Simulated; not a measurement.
# Property card for AlCr2C

AlCr$_{2}$C:
```
CELL_PARAMETERS angstrom
      2.82353     0.00000     0.00000
     -1.41177     2.44525     0.00000
      0.00000     0.00000    12.63402
ATOMIC_POSITIONS crystal
  Al 0.66667 0.33333 0.25000
  Al 0.33333 0.66667 0.75000
  Cr 0.33333 0.66667 0.41543
  Cr 0.66667 0.33333 0.58457
  Cr 0.66667 0.33333 0.91543
  Cr 0.33333 0.66667 0.08457
  C  0.00000 0.00000 0.50000
  C  0.00000 0.00000 0.00000
```

Space group P6_3/mmc (No. 194); conventional cell a = b = 2.8235 Å, c = 12.6340 Å, α = β = 90.00°, γ = 120.00°.

Method: DFT-r²SCAN with PAW potentials. The cell and atoms are relaxed at this level. Other levels are named where they apply.

Cell and energy:

* **Volume per atom**: 10.90 Å³
* **Density**: 5.44 g/cm³
* **Formation energy from the elements (no fitted shifts)**: -0.065 eV/atom

Electronic structure:

Electronic character: metallic (no gap)
Density of states at the Fermi level: 0.68 states/eV per atom (mean over ±0.08 eV)

Mechanics:

* **Bulk modulus (Birch–Murnaghan fit)**: 203 GPa
* **Pressure derivative B′**: 4.3
* **Elastic constants (relaxed ions, GPa)**: C11 = 399, C12 = 91.2, C13 = 116, C33 = 390, C44 = 150
* **Mechanical stability**: stable (all eigenvalues of C positive)
* **Hill bulk and shear moduli**: 204 and 148 GPa
* **Young's modulus**: 358 GPa
* **Poisson's ratio**: 0.21
* **Debye temperature from the elastic constants**: 774 K

Phonons:

* **Highest zone-centre frequency**: 687 cm⁻¹
* **Zone-centre stability**: no imaginary mode at Γ

Symmetry was held in the r²SCAN relaxation. No spin polarisation was allowed in AlCr$_{2}$C, while the chromium reference is antiferromagnetic (about 2.8 μB per atom). A magnetic state of the carbide was not tried; if one lies lower, the formation energy is more negative than given. As this level gives no gap, shear constants depend on the k-mesh and smearing (Fermi–Dirac, 0.1 eV here). As this level gives no gap, phonon frequencies hold no LO–TO term and depend on the k-mesh and smearing (Fermi–Dirac, 0.1 eV here). On the denser mesh and wider smearing of the elastic run this cell carries a stress of 0.5 GPa. The references are the lowest solids computed at this level, not always the standard phases.

Potentials: the earlier of the program's two PAW sets. The files were generated under PBE; for other functionals the program regenerates the frozen cores, and for LDA and PBEsol the local potential too.
